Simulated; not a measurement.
**Question.** LaC (rock salt, Fm-3m) is relaxed with PBEsol in a plane-wave PAW code. What lattice parameters of the conventional cell result?

**Answer.** a = 5.350 Å.

**Question.** Is it a metal or does it have a gap at this level?

**Answer.** No gap at this level.

The start of the workflow was typed in or built on a structure type; neither database checked (COD, Materials Project) lists it. Its standing as an ambient phase is unchecked. The PBEsol relaxation kept the symmetry of its start. At this level the phase is dynamically unstable (imaginary phonons). Its formation energy is positive at this level, so the cell may be metastable or incomplete. Spin–orbit coupling is left out wherever it is not named.

Potentials: the earlier of the program's two PAW sets. The files were generated under PBE; for other functionals the program regenerates the frozen cores, and for LDA and PBEsol the local potential too.
